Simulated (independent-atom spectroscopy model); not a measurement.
**X-ray reflectivity of Si / GaN**

Calculated: specular X-ray reflectivity by Parratt recursion with Névot-Croce roughness and Henke factors; no beam divergence or background; θ is the grazing angle of incidence, not 2θ. Photon energy 8047.8 eV; layers from the top.

```csv
layer,density (g/cm³),thickness (nm),roughness of its top (nm)
Si,2.28,41.1,0.44
GaN,6.15,substrate,0.54
```

(θ (°), log₁₀ R): (0.070, -0.01), (0.090, -0.01), (0.110, -0.01), (0.130, -0.01), (0.150, -0.02), (0.170, -0.02), (0.190, -0.03), (0.210, -0.06), (0.230, -0.23), (0.250, -0.19), (0.270, -0.16), (0.290, -0.31), (0.310, -0.15), (0.330, -0.21), (0.350, -1.00), (0.370, -1.02), (0.390, -1.04), (0.410, -1.37), (0.430, -2.18), (0.450, -2.01), (0.470, -1.65), (0.490, -1.70), (0.510, -2.13), (0.530, -3.12), (0.550, -2.40), (0.570, -2.08), (0.590, -2.14), (0.610, -2.59), (0.630, -3.70), (0.650, -2.78), (0.670, -2.44), (0.690, -2.48), (0.710, -2.90), (0.730, -4.09), (0.750, -3.17), (0.770, -2.76), (0.790, -2.76), (0.810, -3.11), (0.830, -4.21), (0.850, -3.59), (0.870, -3.07), (0.890, -3.01), (0.910, -3.28), (0.930, -4.15), (0.950, -4.08), (0.970, -3.38), (0.990, -3.24), (1.010, -3.43), (1.030, -4.10), (1.050, -4.72), (1.070, -3.72), (1.090, -3.48), (1.110, -3.58), (1.130, -4.08), (1.150, -5.59), (1.170, -4.09), (1.190, -3.72), (1.210, -3.74), (1.230, -4.10), (1.250, -5.39)

The reflectivity stays below one half from 0.35° on. Away from its ends the grid shows 10 minima deeper than 0.02 in log₁₀ R, and log₁₀ R is -5.4 at 1.25°.
